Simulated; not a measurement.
Input file for the program:

Input:
```yaml
crystal:
  lattice:
    - [3.8256078156, 0.0, 0.0]
    - [-1.9128039078, 3.3130735532, 0.0]
    - [0.0, 0.0, 3.9121483079]
  atoms:
    - { symbol: Dy, position: [0.0, 0.0, 0.0] }
    - { symbol: H, position: [0.3333333333, 0.6666666667, 0.0] }
    - { symbol: Se, position: [0.6666666667, 0.3333333333, 0.5] }
kpoints:
  mp_grid: { grid: [8, 8, 7] }
hamiltonian:
  xc: r2scan
  pseudopotentials: { kind: paw }
magnetization: { spin_polarized: true }
scf:
  occupations: { method: gaussian, width: 0.02 }
relax:
  f_tol: 0.01
  max_steps: 60
  cell: { stress_tol: 0.015 }
output: { eigenvalues: true, populations: true }
```

Output (shortened):

```
Dy: projections on atomic orbitals take those of the free atom [Kr 4d10] 4f10 5s2 5p6 5d0 6s2, of charge +0.00 (hamiltonian.pseudopotentials.projection_atoms) …
Pseudopotential: Dy, paw, valence charge 20
Pseudopotential: H, paw, valence charge 1
Pseudopotential: Se, paw, valence charge 16
Functional definition: r2SCAN
Crystal: 3 atoms, lattice volume = 49.585 Å³
Basis set: ecut = 500 eV, 1221 PW (Γ), exchange–correlation on 120×120×120 points (64 copies of the dense FFT grid, shifted against one another)
Bands: 26, of which v1, the nominal top of the filled ones, is band 19 counted from 1 (18 counted from 0)
Symmetry: 12 space group operations
Space group: P-6m2 (ITA 187), of the structure as read, at distance tolerance 3.7e-5 Å
k-points: 40 of 448 (time reversal used)
SCF iter   1: F=—  HF=-16117.113505 eV  |F-HF|=—  |Δ(HF+E_count)|=         —  Δρ=4.78e-2 (↑4.78e-2 ↓4.49e-2)  dr2=7.40e0  dr2_τ=3.58e-2  dr2_m=8.88e-2  M=4.931 μB ∫|m|=4.940 μB  β_m=1.00  ethr=3.10e-3  ⟨swp⟩=5.4  Hψ=8027  notcnv=0
Mixer restart at iter 1: flushing history
preconditioner: auto → Kerker (q_TF=auto, 2.598 Å⁻¹)
spin=Collinear: Kerker preconditioning applied to the charge; magnetization (m = ρ↑ − ρ↓) channel mixes plain (no charge-response kernel on spin).
SCF iter   2: F=—  HF=-16116.655835 eV  |F-HF|=—  |Δ(HF+E_count)|=   4.58e-1  Δρ=3.43e-2 (↑3.19e-2 ↓3.43e-2)  dr2=3.51e0  dr2_τ=5.56e-3  dr2_m=2.83e-2  M=4.973 μB ∫|m|=4.987 μB  β_m=1.00  ethr=3.10e-3  ⟨swp⟩=3.0  Hψ=4580  notcnv=0  defer=159  κ⁻¹=1.0e0(r=1)
SCF iter   3: F=—  HF=-16116.470264 eV  |F-HF|=—  |Δ(HF+E_count)|=   1.86e-1  Δρ=1.83e-2 (↑1.83e-2 ↓1.50e-2)  dr2=6.09e-1  dr2_τ=4.25e-3  dr2_m=1.43e-2  M=4.982 μB ∫|m|=5.009 μB  β_m=1.00  ethr=3.10e-3  ⟨swp⟩=3.5  Hψ=4160  notcnv=0  defer=160  κ⁻¹=5.4e-2(r=2)
SCF iter   4: F=—  HF=-16116.641013 eV  |F-HF|=—  |Δ(HF+E_count)|=   1.71e-1  Δρ=1.23e-2 (↑8.85e-3 ↓1.23e-2)  dr2=1.82e-1  dr2_τ=5.84e-4  dr2_m=2.88e-3  M=4.982 μB ∫|m|=4.996 μB  β_m=1.00  ethr=1.65e-3  ⟨swp⟩=3.2  Hψ=3973  notcnv=0  defer=168  κ⁻¹=2.6e-2(r=3)
SCF iter   5: F=—  HF=-16116.842217 eV  |F-HF|=—  |Δ(HF+E_count)|=         —  Δρ=9.74e-3 (↑6.12e-3 ↓9.74e-3)  dr2=9.26e-2  dr2_τ=5.07e-4  dr2_m=5.97e-3  M=4.983 μB ∫|m|=5.002 μB  β_m=1.00  ethr=4.91e-4  ⟨swp⟩=3.1  Hψ=3945  notcnv=0  defer=166
Mixer restart at iter 5: flushing history
SCF iter   6: F=—  HF=-16116.906198 eV  |F-HF|=—  |Δ(HF+E_count)|=   6.40e-2  Δρ=8.53e-3 (↑5.60e-3 ↓8.53e-3)  dr2=9.10e-2  dr2_τ=2.38e-4  dr2_m=1.31e-3  M=4.991 μB ∫|m|=5.013 μB  β_m=1.00  ethr=2.50e-4  ⟨swp⟩=2.1  Hψ=2987  notcnv=0  defer=159  κ⁻¹=1.0e0(r=1)
SCF iter   7: F=—  HF=-16116.964221 eV  |F-HF|=—  |Δ(HF+E_count)|=   5.80e-2  Δρ=6.88e-3 (↑5.11e-3 ↓6.88e-3)  dr2=7.14e-2  dr2_τ=1.85e-4  dr2_m=4.38e-4  M=4.991 μB ∫|m|=5.016 μB  β_m=1.00  ethr=2.46e-4  ⟨swp⟩=2.2  Hψ=2541  notcnv=0  defer=159  κ⁻¹=2.8e-1(r=2)
SCF iter   8: F=—  HF=-16117.050734 eV  |F-HF|=—  |Δ(HF+E_count)|=   8.65e-2  Δρ=1.75e-3 (↑1.61e-3 ↓1.75e-3)  dr2=9.74e-3  dr2_τ=4.60e-5  dr2_m=6.56e-5  M=5.000 μB ∫|m|=5.056 μB  β_m=1.00  ethr=1.93e-4  ⟨swp⟩=3.1  Hψ=3992  notcnv=0  defer=159  κ⁻¹=4.3e-3(r=3)
Mixer restart at iter 15: flushing history
Mixer restart at iter 16: flushing history
Mixer restart at iter 17: flushing history
SCF iter  23: F=-16117.051064 eV  HF=-16117.051064 eV  |F-HF|=2.69e-8  |Δ(HF+E_count)|=   2.53e-8  Δρ=3.53e-6 (↑2.42e-6 ↓3.53e-6)  dr2=2.32e-8  dr2_τ=1.13e-10  dr2_m=1.02e-9  M=5.000 μB ∫|m|=5.048 μB  ethr=1.20e-10  ⟨swp⟩=4.0  Hψ=5873  notcnv=0
SCF 1 converged in 23 iterations: F = -16117.051064 eV  dr2 = 2.32e-8
relax step   1: F+E_penalty+E_count = -16117.05106425 eV  Δ(F+E_penalty+E_count) = +0.000e0 eV  max|allowed force component| = 8.038e-17 eV/Å  Δτ_max = 0.0000 Å  P = -0.003 GPa  Ω = 49.585 Å³  (23 SCF iters, dr2 threshold 1.00e-7 eV, accepted)
Crystal: 3 atoms, lattice volume = 49.585 Å³
Starting moments: ...; this step starts from the density that it was given
iter 1 solved again at ethr=5.51e-8 eV; its pass at ethr=3.10e-3 eV (dr2=2.04e-5 eV) is discarded
SCF iter   1: F=—  HF=-16117.051063 eV  |F-HF|=—  |Δ(HF+E_count)|=         —  Δρ=1.46e-5 (↑1.46e-5 ↓2.70e-6)  dr2=5.43e-8  dr2_τ=1.76e-9  dr2_m=2.49e-8  M=5.000 μB ∫|m|=5.048 μB  β_m=1.00  ethr=5.51e-8  ⟨swp⟩=4.0  Hψ=15066  notcnv=0
preconditioner: auto → Resta (q_TF=auto, 2.598 Å⁻¹)
spin=Collinear: Resta preconditioning applied to the charge; magnetization (m = ρ↑ − ρ↓) channel mixes plain (no charge-response kernel on spin).
SCF iter   2: F=—  HF=-16117.051065 eV  |F-HF|=—  |Δ(HF+E_count)|=   1.29e-6  Δρ=1.60e-5 (↑1.60e-5 ↓8.11e-6)  dr2=2.53e-7  dr2_τ=3.63e-9  dr2_m=1.02e-8  M=5.000 μB ∫|m|=5.048 μB  β_m=1.00  ethr=1.47e-10  ⟨swp⟩=3.0  Hψ=4276  notcnv=0  κ⁻¹=1.0e0(r=1)
SCF iter   3: F=—  HF=-16117.051064 eV  |F-HF|=—  |Δ(HF+E_count)|=   1.34e-7  Δρ=1.16e-5 (↑1.16e-5 ↓5.83e-6)  dr2=1.38e-7  dr2_τ=9.81e-10  dr2_m=5.18e-9  M=5.000 μB ∫|m|=5.048 μB  β_m=1.00  ethr=1.47e-10  ⟨swp⟩=2.2  Hψ=3185  notcnv=0  κ⁻¹=2.9e-3(r=2)
SCF iter   4: F=—  HF=-16117.051064 eV  |F-HF|=—  |Δ(HF+E_count)|=   1.82e-7  Δρ=2.47e-6 (↑1.91e-6 ↓2.47e-6)  dr2=6.25e-9  dr2_τ=3.52e-11  dr2_m=1.02e-10  M=5.000 μB ∫|m|=5.048 μB  β_m=1.00  ethr=1.47e-10  ⟨swp⟩=3.0  Hψ=3657  notcnv=0  κ⁻¹=5.5e-4(r=3)
SCF iter   5: F=—  HF=-16117.051064 eV  |F-HF|=—  |Δ(HF+E_count)|=   3.39e-9  Δρ=1.95e-6 (↑1.84e-6 ↓1.95e-6)  dr2=4.96e-9  dr2_τ=2.78e-11  dr2_m=1.84e-11  M=5.000 μB ∫|m|=5.048 μB  β_m=1.00  ethr=1.69e-11  ⟨swp⟩=1.0  Hψ=2090  notcnv=0  κ⁻¹=1.9e-4(r=4)
SCF iter   6: F=—  HF=-16117.051064 eV  |F-HF|=—  |Δ(HF+E_count)|=   7.23e-9  Δρ=1.27e-6 (↑1.25e-6 ↓1.27e-6)  dr2=2.66e-9  dr2_τ=1.20e-11  dr2_m=5.27e-12  M=5.000 μB ∫|m|=5.048 μB  β_m=1.00  ethr=1.34e-11  ⟨swp⟩=2.0  Hψ=2844  notcnv=0  κ⁻¹=3.0e-5(r=5)
SCF iter   7: F=—  HF=-16117.051064 eV  |F-HF|=—  |Δ(HF+E_count)|=   1.91e-9  Δρ=5.28e-7 (↑5.28e-7 ↓2.60e-7)  dr2=1.36e-10  dr2_τ=2.65e-12  dr2_m=1.66e-11  M=5.000 μB ∫|m|=5.048 μB  β_m=1.00  ethr=7.19e-12  ⟨swp⟩=2.0  Hψ=3360  notcnv=0  κ⁻¹=1.2e-5(r=6)
SCF iter   8: F=—  HF=-16117.051064 eV  |F-HF|=—  |Δ(HF+E_count)|=  8.37e-10  Δρ=1.39e-7 (↑1.39e-7 ↓1.10e-7)  dr2=1.66e-11  dr2_τ=2.29e-13  dr2_m=6.54e-13  M=5.000 μB ∫|m|=5.048 μB  β_m=1.00  ethr=1.00e-12  ⟨swp⟩=2.0  Hψ=3350  notcnv=0  κ⁻¹=4.2e-6(r=7)
SCF iter  12: F=-16117.051064 eV  HF=-16117.051064 eV  |F-HF|=3.64e-12  |Δ(HF+E_count)|=  3.64e-12  Δρ=4.30e-8 (↑1.92e-8 ↓4.30e-8)  dr2=1.51e-12  dr2_τ=4.70e-15  dr2_m=7.48e-14  M=5.000 μB ∫|m|=5.048 μB  ethr=1.00e-12  ⟨swp⟩=4.1  Hψ=8167  notcnv=0
SCF 2 converged in 12 iterations: F = -16117.051064 eV  dr2 = 1.51e-12
relax step   2: F+E_penalty+E_count = -16117.05106427 eV  Δ(F+E_penalty+E_count) = -2.039e-8 eV  max|allowed force component| = 8.018e-17 eV/Å  Δτ_max = 0.0000 Å  P = -0.003 GPa  Ω = 49.585 Å³  stress off target by 3.64e-3 GPa  SCF on the basis re-selected at …
basis re-selected at this cell: Δ(F+E_penalty+E_count) = -2.039e-8 eV, ΔP = +0.000 GPa vs the last step
the relaxation is at rest under the 12 symmetry operations that the run kept from its start: a minimum is not shown …
the relaxation's final electronic state is not compared with the one that a single-point calculation of its input finds at the relaxed geometry …
SCF converged after 12 iterations
Stability not checked (another_mixer)
Magnetization: 5.0000 μB (21.0000 up, 16.0000 down)
Absolute magnetization: 5.0453 μB (∫|ρ↑−ρ↓|, with the PAW one-centre terms)
Spin contamination: 0.0099 ħ² per cell (⟨S²⟩ above its minimum at these occupations)
Per-site moments (μB) at R_I (Å): [(4.895021870504433, 0.9110952271335604), (-0.008285691639026422, 0.9110952271335604), (-0.006831897762057876, 1.2170253888110636)]
Free energy (F): -16117.051064 eV
Harris-Foulkes:  -16117.051064 eV  (|F-HF|=3.64e-12)
Internal energy: -16117.051064 eV  (E = F + TS)
E sigma→0 (E₀):  -16117.051064 eV
Fermi energy:    12.188863 eV
--- Per-component energies (eV) ---
  E_band       = -352.171015
  E_kinetic    = 509.025428
  E_local      = -5428.928938  (includes V_loc(G=0)·N_el)
  E_nonlocal   = 156.244734
  E_hartree    = 2429.583728
  E_xc         = -289.949465
  E_vxc        = -360.299433  (∫ρ·V_xc dr)
  E_paw        = -8840.386328  (= ΣΔE_a)
  E_vpaw       = -106.667516  (= ΣTr[D̂ρ^β])
  E_aug_tail   = -0.000647  (compensation charges beyond the density's cutoff)
  E_vtau       = 19.287978  (kinetic-family band-sum trace: ∫τ·v_τ [+ j·A + Jᵃ·Aᵃ] dr)
  E_ewald      = -4651.361237
  E_core_change = -1.278340  (= ΣΔE_core)
  E_smearing   =  0.000000  (= −TS)
  E_closure    =  0.000000  (closes the sum)
  Σ components = -16117.051064   (vs F -16117.051064, Δ=0.00e0)
  [band-id]    e_kinetic+e_local+e_nonlocal+2·e_hartree+e_vxc+e_vpaw+e_augmentation_tail+e_vtau = -352.170938   (vs E_band -352.171015, Δ=7.75e-5)
--- Forces (eV/Å), atoms counted from 1 ---
  atom   1  Dy     0.00000000     0.00000000     0.00000000
  atom   2  H      0.00000000     0.00000000     0.00000000
  atom   3  Se     0.00000000     0.00000000     0.00000000
  max |Σ_I F_I| component: 1.48e-16 eV/Å
--- Stress (GPa, compression-positive) ---
       -0.003640       0.000000       0.000000
        0.000000      -0.003640       0.000000
        0.000000       0.000000      -0.001833
  P = ⅓ Tr σ = -0.0030 GPa (-0.030 kbar)
--- Band table (eV; the first three rows and the last of 80) ---
  k-point 0 ↑: bands = ["-37.0876", "-35.7019", "-35.7008", "-35.7008", "-35.6799", "-35.6799", "-12.2112", "-11.8466", "-11.8466", "-1.7166", "6.7303", "6.7303", "6.8302", "6.8302", "6.8827", "7.8688", "8.3962", "8.4785", "10.4122", "10.4614", "10.4614", …
  k-point 1 ↑: bands = ["-37.0866", "-35.7019", "-35.7009", "-35.7009", "-35.6799", "-35.6799", "-12.2488", "-11.8436", "-11.8436", "-1.5663", "6.7356", "6.7356", "6.8222", "6.8222", "6.8451", "7.5876", "8.0258", "8.3963", "10.5411", "10.5411", "10.9682", …
  k-point 2 ↑: bands = ["-37.0843", "-35.7017", "-35.7009", "-35.7009", "-35.6799", "-35.6799", "-12.3317", "-11.8370", "-11.8370", "-1.1998", "6.2826", "6.7488", "6.7488", "6.8041", "6.8041", "7.0283", "7.9409", "8.3964", "10.7189", "10.7189", "11.6887", …
  k-point 39 ↓: bands = ["-35.7052", "-35.7042", "-35.7036", "-35.6810", "-35.6807", "-34.3805", "-10.3819", "-10.3133", "-10.2052", "-0.6528", "8.0139", "8.5378", "9.0726", "9.5566", "10.7157", "10.7400", "12.2904", "12.3640", "13.4178", "13.4776", …
--- Relaxed structure (1 steps of the walk, 1 accepted, 1 SCFs on fresh bases) ---
  F+E_penalty+E_count = -16117.05106427 eV   max|allowed force component| = 8.018e-17 eV/Å   (the final SCF, on the basis selected at the relaxed cell)
  cell:  # Å, volume = 49.5846 Å³
    - [3.82560781558505, 0.0, 0.0]
    - [-1.912803907792525, 3.313073553212947, 0.0]
    - [0.0, 0.0, 3.9121483079]
  atoms:
    - { symbol: Dy, position: [0.0, 0.0, 0.0] }
    - { symbol: H, position: [0.3333333333333333, 0.6666666666666666, 0.0] }
    - { symbol: Se, position: [0.6666666666666666, 0.3333333333333333, 0.5] }
--- Löwdin populations: 3 sites ---
  site symbol       q [e]    m [muB]
     0     Dy     19.7303     4.9462
     1      H      1.1413    -0.0035
     2     Se     16.0527     0.0175
  spilling = 0.002044 (of n_electrons = 37.000000)
```

Cost: very roughly 100 core-seconds on shared cores.

The workflow started from a Materials Project entry (that database holds measured and hypothetical structures alike); the Crystallography Open Database copy checked does not list it. Its standing as an ambient phase is unchecked. Symmetry was held in the r²SCAN relaxation; whether a distortion lowers the energy is not shown. The run started spin-polarised, from site moments left out of the input above, and ended ferromagnetic, the only order run, not a proven ground state. The cell computed holds one magnetic atom, so no antiferromagnetic order was within reach. The 4f shell is in the valence, and the state reached may lie above the lowest one. No Hubbard U is applied. Spin–orbit coupling is left out wherever it is not named.

Potentials: the later of the program's two PAW sets.

The program is a plane-wave DFT code.
